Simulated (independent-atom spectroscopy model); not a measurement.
Angle-resolved photoemission from 14 nm Pd on Si

Calculated: angle-resolved photoelectron peak ratio of a uniform film on a substrate, with effective attenuation lengths from TPP-2M inelastic mean free paths (nominal band gaps) corrected for elastic scattering by the single-scattering albedo, Dirac-Hartree-Slater cross sections, magic-angle geometry in the dipole approximation. Angles are from the surface normal. Film Pd (10.86 g/cm³) on Si (2.33 g/cm³), photon energy 5414.7 eV, peaks Pd 2p3/2 (film) and Si 1s (substrate).

Attenuation lengths: 2.25 nm for the film peak in the film, 3.40 nm for the substrate peak in the film and 6.42 nm in the substrate.

The ratio is R = R∞·[1 − exp(−d/(L_f cos θ))]/exp(−d/(L_s cos θ)), with L_f and L_s the first two lengths and R∞ = 2.054 the ratio of the bulk signals, which holds the third.

```
emission angle (°)  film/substrate ratio
                 0                   126
                10                   135
                20                   165
                30                   239
```
